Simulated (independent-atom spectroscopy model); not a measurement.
Simulated without chemical shifts from Dirac-Slater cross sections, dipole angular factors and TPP-2M paths; analyser transmission is flat. The TPP-2M gap parameter is 3.2 eV. Listed are full shells bound by more than 14 eV, with kinetic energy above 150 eV and area above 1 % of the strongest (a doublet is listed only if both partners pass the cuts on binding and kinetic energy, and then whole if its stronger partner passes 1 %); Auger lines and the 2s levels of N, O and F are left out, and shallow levels are bands in real solids. Conditions: photon energy 1486.7 eV, 60° between source and analyser; density 6.02 g/cm³.

Problem. Which composition gives this spectrum?

```
binding energy (eV)  relative intensity
               14.8                 2.8
               17.0                 1.4
               30.3                 1.5
               32.6                 5.5
               58.7                 3.3
               89.9                23.0
               92.6                15.9
              178.6                17.6
              192.0                 8.5
              253.5                 7.1
              453.8                27.1
              460.2                13.9
              532.0                45.2
              560.9                16.6
              780.5               100.0
              795.7                68.0
             1063.0                33.5
             1137.0                13.5
             1293.0                 7.2
```

In this model the signal per atom, relative to the largest, is 1.00 for the peak at 780.5, 0.271 for the peak at 453.8, 0.151 for the peak at 532.0.

A. Ba₃Ti₂O₇
B. BaTi₂O₅
C. Ba₂TiO₄
D. BaTiO₃

Solution. D. Assignments: 14.8 Ba 5p3/2, 17.0 Ba 5p1/2, 30.3 Ba 5s, 32.6 Ti 3p, 58.7 Ti 3s, 89.9 Ba 4d5/2, 92.6 Ba 4d3/2, 178.6 Ba 4p3/2, 192.0 Ba 4p1/2, 253.5 Ba 4s, 453.8 Ti 2p3/2, 460.2 Ti 2p1/2, 532.0 O 1s, 560.9 Ti 2s, 780.5 Ba 3d5/2, 795.7 Ba 3d3/2, 1063.0 Ba 3p3/2, 1137.0 Ba 3p1/2, 1293.0 Ba 3s. Intensity over signal per atom gives Ba 100.0/1.00 ≈ 100, Ti 27.1/0.271 ≈ 100, O 45.2/0.151 ≈ 300, in the ratio 1 : 1 : 3.
